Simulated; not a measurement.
Here is the system:

Relaxed SiO2 (space group Fd-3m):

```
SiO2
1.0
    0.00000     3.71490     3.71490
    3.71490     0.00000     3.71490
    3.71490     3.71490     0.00000
Si O
2 4
Direct
  0.75000   0.75000   0.75000
  0.50000   0.50000   0.50000
  0.62500   0.62500   0.12500
  0.62500   0.12500   0.62500
  0.62500   0.62500   0.62500
  0.12500   0.62500   0.62500
```

In this cell atom 3 (O, nearest neighbour Si at 1.609 Å; its periodic images, 5.3 Å or more away, move with it) is moved by s along Cartesian z, unit vector (0.000, 0.000, 1.000); all other atoms and the cell stay fixed.

Calculation: PBEsol (plane waves to 420 eV, PAW, scalar-relativistic). k mesh 6×6×6 (Γ-centred), Fermi-Dirac smearing 0.05 eV. Energies are smeared free energies. SiO2 was relaxed with its symmetry unable to fall. This is a high-temperature form of SiO2. ΔE is measured from the undisplaced structure.

The scan covers s from -0.320 to 0.320 Å in 11 points.

Q: Is the energy the same for equal positive and negative displacements?

A: Even: the same for both signs. With its periodic images moving along, the atom's site symmetry in this cell is -3m.

Q: What is the force constant k = d²E/ds² of this move at s = 0?

A: 23.7 eV/Å².

(For displaced atoms, the force is minus the slope of the energy, and its curvature is a force constant, which sets phonon frequencies.)
